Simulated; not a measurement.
Unnamed-code input:

Unnamed-code input:
```yaml
crystal:
  lattice:
    - [4.5222165478, 0.0, 0.0]
    - [-2.2611082739, 3.9163544118, 0.0]
    - [0.0, 0.0, 6.3216449824]
  atoms:
    - { symbol: V, position: [0.0, 0.5, 0.1666666667] }
    - { symbol: V, position: [0.5, 0.0, 0.5] }
    - { symbol: V, position: [0.5, 0.5, 0.8333333333] }
    - { symbol: Si, position: [0.8368832996, 0.6737665993, 0.5] }
    - { symbol: Si, position: [0.1631167004, 0.8368832996, 0.8333333333] }
    - { symbol: Si, position: [0.3262334007, 0.1631167004, 0.1666666667] }
    - { symbol: Si, position: [0.1631167004, 0.3262334007, 0.5] }
    - { symbol: Si, position: [0.8368832996, 0.1631167004, 0.8333333333] }
    - { symbol: Si, position: [0.6737665993, 0.8368832996, 0.1666666667] }
kpoints:
  mp_grid: { grid: [11, 11, 7] }
  band_path:
    path:
      - [[0.0, 0.0, 0.0], [0.5, 0.0, 0.0], [0.3333333333, 0.3333333333, 0.0], [0.0, 0.0, 0.0], [0.0, 0.0, 0.5], [0.5, 0.0, 0.5], [0.3333333333, 0.3333333333, 0.5], [0.0, 0.0, 0.5]]  # Γ-M-K-Γ-A-L-H-A
      - [[0.5, 0.0, 0.5], [0.5, 0.0, 0.0]]  # L-M
      - [[0.3333333333, 0.3333333333, 0.5], [0.3333333333, 0.3333333333, 0.0]]  # H-K
    npoints: 12
basis: { xc_grid: 2 }
hamiltonian:
  xc: pbesol
  pseudopotentials: { kind: paw }
scf:
  n_extra_bands: 18
  convergence: { dr2_threshold: 0.0000000001 }
  occupations: { method: gaussian, width: 0.05 }
checkpoint: { write: metal.run }
output:
  forces: true
  stress: true
  eigenvalues: true
  cutoff_correction: 700 eV
  dos:
    e_range: [-15.0, 12.0]
    de: 0.05
    nscf_kmesh: { grid: [16, 16, 10] }
    projected: { site_lists: { cell: [Si, V] } }
```

Output (shortened):

```
Pseudopotentials: kind: paw
Pseudopotential: V, paw, valence charge 13
Pseudopotential: Si, paw, valence charge 4
Functional definition: PBEsol
Crystal: 9 atoms, lattice volume = 111.960 Å³
Basis set: ecut = 420 eV, 2175 PW (Γ), exchange–correlation on 64×64×90 points (8 copies of the dense FFT grid, shifted against one another)
Bands: 50, of which v1, the nominal top of the filled ones, is band 32 counted from 1 (31 counted from 0)
Symmetry: 12 space group operations
Space group: P6222 (ITA 180), of the structure as read, at distance tolerance 4.8e-5 Å
k-points: 64 of 847 (time reversal used)
PAW frozen core: V, regenerated for the run's functional, and the local potential with it
PAW frozen core: Si, regenerated for the run's functional, and the local potential with it
Initial wavefunctions: pseudopotential atomic-orbital guess
Eigensolver: davidson
Functional: x = pbesol(κ = 0.804, μ = 0.12345679012345678), c = pbesol(β = 0.046)
SCF iter   1: F=—  HF=-12390.161779 eV  |F-HF|=—  |Δ(HF+E_count)|=         —  Δρ=6.39e-3  dr2=2.43e-2  ethr=1.77e-3  ⟨swp⟩=5.5  Hψ=12920  notcnv=0  defer=273
all-band conjugate gradients solve this SCF's bands
preconditioner: auto → Kerker (q_TF=auto, 2.479 Å⁻¹)
SCF iter   2: F=—  HF=-12390.157877 eV  |F-HF|=—  |Δ(HF+E_count)|=   3.90e-3  Δρ=3.32e-3  dr2=6.96e-3  ethr=3.85e-5  ⟨swp⟩=2.0  Hψ=4127  notcnv=0  defer=505
SCF iter   3: F=—  HF=-12390.156791 eV  |F-HF|=—  |Δ(HF+E_count)|=   1.09e-3  Δρ=5.75e-4  dr2=5.02e-4  ethr=1.10e-5  ⟨swp⟩=2.9  Hψ=4584  notcnv=0  defer=505
SCF iter   4: F=—  HF=-12390.156717 eV  |F-HF|=—  |Δ(HF+E_count)|=   7.44e-5  Δρ=1.33e-4  dr2=3.33e-5  ethr=7.98e-7  ⟨swp⟩=2.0  Hψ=3035  notcnv=0  defer=505
SCF iter   5: F=—  HF=-12390.156775 eV  |F-HF|=—  |Δ(HF+E_count)|=   5.85e-5  Δρ=3.62e-5  dr2=2.03e-6  ethr=5.29e-8  ⟨swp⟩=2.1  Hψ=3445  notcnv=0  defer=505
SCF iter   6: F=—  HF=-12390.156785 eV  |F-HF|=—  |Δ(HF+E_count)|=   9.97e-6  Δρ=4.34e-6  dr2=2.05e-8  ethr=3.23e-9  ⟨swp⟩=2.0  Hψ=3314  notcnv=0  defer=505
SCF iter   7: F=—  HF=-12390.156785 eV  |F-HF|=—  |Δ(HF+E_count)|=   4.42e-9  Δρ=9.13e-7  dr2=6.67e-10  ethr=3.26e-11  ⟨swp⟩=2.0  Hψ=3725  notcnv=0  defer=505
SCF iter   8: F=-12390.156785 eV  HF=-12390.156785 eV  |F-HF|=1.64e-11  |Δ(HF+E_count)|=  1.71e-10  Δρ=2.25e-7  dr2=2.97e-11  ethr=1.00e-12  ⟨swp⟩=10.6  Hψ=15423  notcnv=0
SCF 1 converged in 8 iterations: F = -12390.156785 eV  dr2 = 2.97e-11
NSCF: frozen V_eff on 111 k-points
NSCF: frozen V_eff on 180 k-points
SCF converged after 8 iterations
Free energy (F): -12390.156785 eV
Harris-Foulkes:  -12390.156785 eV  (|F-HF|=1.64e-11)
Internal energy: -12390.148550 eV  (E = F + TS)
E sigma→0 (E₀):  -12390.152668 eV
Entropy (-TS):   -0.008235 eV (-0.915 meV/atom)
Estimated correction to a cutoff of 700 eV: -0.007750 eV
Fermi energy:    14.390847 eV
--- Per-component energies (eV) ---
  E_band       = -333.473896
  E_kinetic    = 1281.389002
  E_local      = -3792.119072  (includes V_loc(G=0)·N_el)
  E_nonlocal   = 19.919062
  E_hartree    = 1782.169061
  E_xc         = -732.343221
  E_vxc        = -796.360058  (∫ρ·V_xc dr)
  E_paw        = -6254.638148  (= ΣΔE_a)
  E_vpaw       = -610.641977  (= ΣTr[D̂ρ^β])
  E_aug_tail   = 0.000842  (compensation charges beyond the density's cutoff)
  E_ewald      = -4695.164478
  E_core_change = 0.638401  (= ΣΔE_core)
  E_smearing   = -0.008235  (= −TS)
  E_closure    =  0.000000  (closes the sum)
  Σ components = -12390.156785   (vs F -12390.156785, Δ=0.00e0)
  [band-id]    e_kinetic+e_local+e_nonlocal+2·e_hartree+e_vxc+e_vpaw+e_augmentation_tail = -333.474078   (vs E_band -333.473896, Δ=-1.81e-4)
--- Forces (eV/Å), atoms counted from 1 ---
  atom   1  V      0.00000000     0.00000000     0.00000000
  atom   2  V      0.00000000     0.00000000     0.00000000
  atom   3  V      0.00000000     0.00000000     0.00000000
  atom   4  Si     0.00000000     0.00013681     0.00000000
  atom   5  Si    -0.00011848     0.00006841     0.00000000
  atom   6  Si    -0.00011848    -0.00006841     0.00000000
  atom   7  Si     0.00000000    -0.00013681     0.00000000
  atom   8  Si     0.00011848    -0.00006841     0.00000000
  atom   9  Si     0.00011848     0.00006841     0.00000000
  max |Σ_I F_I| component: 9.02e-17 eV/Å
--- Stress (GPa, compression-positive) ---
       -0.000666       0.000000       0.000000
        0.000000      -0.000666       0.000000
        0.000000       0.000000      -0.001667
  P = ⅓ Tr σ = -0.0010 GPa (-0.010 kbar)
  The stress holds the Pulay correction. Without it, at fixed plane waves, as pw.x and ABINIT print it: P = -0.0479 GPa
  The stress includes an estimate of the error left by incomplete SCF convergence (largest component 0.0001 GPa).
--- Band table (eV; the first three rows and the last of 64) ---
  k-point 0: bands = ["-49.2477", "-49.2302", "-49.2302", "-23.3389", "-23.3389", "-23.3143", "-23.2538", "-23.2443", "-23.2443", "-23.1885", "-23.1885", "-23.1558", "0.7070", "4.0939", "4.0939", "8.2185", "9.0481", "9.0481", "9.1883", "9.1883", "10.6475", "10.8854", "10.8854", "11.1832", "12.1881", "12.2049", "12.2049", "12.2226", "12.2226", "12.5195", "12.5195", "12.6416", "14.7408", "16.5647", "16.9046", "16.9046", "16.9674", "17.2964", "17.2964", "17.5886", "17.5886", "17.7743", "17.8090", "18.2902", "18.2902", "18.4576", "18.4576", "18.5244", "18.9398", "18.9398"]
  k-point 1: bands = ["-49.2472", "-49.2334", "-49.2275", "-23.3510", "-23.3242", "-23.3122", "-23.2577", "-23.2566", "-23.2323", "-23.1946", "-23.1822", "-23.1568", "0.7833", "3.2671", "4.9805", "8.2797", "8.9725", "9.0092", "9.2219", "9.4001", "10.1708", "10.5649", "10.7594", "11.0169", "12.2296", "12.2443", "12.2600", "12.3373", "12.4538", "12.6030", "12.6200", "12.8596", "14.8696", "16.6173", "16.8423", "16.9766", "16.9987", "17.1334", "17.2133", "17.3836", "17.8078", "17.8623", "17.9022", "17.9635", "18.0791", "18.4346", "18.4927", "18.4993", "18.5231", "20.3774"]
  k-point 2: bands = ["-49.2457", "-49.2369", "-49.2256", "-23.3595", "-23.3079", "-23.3063", "-23.2716", "-23.2644", "-23.2220", "-23.2005", "-23.1757", "-23.1596", "1.0106", "2.5265", "5.8926", "8.4553", "8.8787", "8.9757", "8.9833", "9.6311", "9.7551", "10.3210", "10.3656", "10.6399", "12.2623", "12.3346", "12.3488", "12.4233", "12.4363", "12.5675", "12.6805", "13.8487", "15.0849", "16.7547", "16.7840", "16.8146", "16.9978", "17.1344", "17.1770", "17.2212", "17.6023", "17.7739", "17.9515", "17.9947", "18.3985", "18.4010", "18.4447", "18.4976", "18.6622", "21.3061"]
  k-point 63: bands = ["-49.2416", "-49.2343", "-49.2320", "-23.3467", "-23.3435", "-23.3308", "-23.2539", "-23.2397", "-23.2297", "-23.1875", "-23.1813", "-23.1692", "3.4556", "3.9193", "4.0528", "5.1239", "5.6985", "6.9297", "9.2584", "9.7267", "10.2060", "11.0810", "11.6014", "11.7824", "12.0244", "12.2067", "12.3662", "12.4633", "13.7238", "14.0099", "14.2719", "14.3276", "14.9496", "15.7357", "16.0906", "16.3966", "16.6130", "16.7899", "16.8152", "17.1835", "17.4560", "17.8711", "18.1370", "18.3892", "18.8869", "19.9146", "20.4889", "20.6425", "21.2465", "21.7200"]
  band table: 50 of 50 bands, residual norms ≤ 1.0e-3 eV
```

Cost: about 90 core-seconds (a rough figure) on shared cores.

Space group P6_222. Symmetry was held in the PBEsol relaxation; of distortions, only those at the zone centre were tested. No spin polarisation was allowed.

Potentials: the later of the program's two PAW sets.

The unnamed code is a plane-wave DFT program.
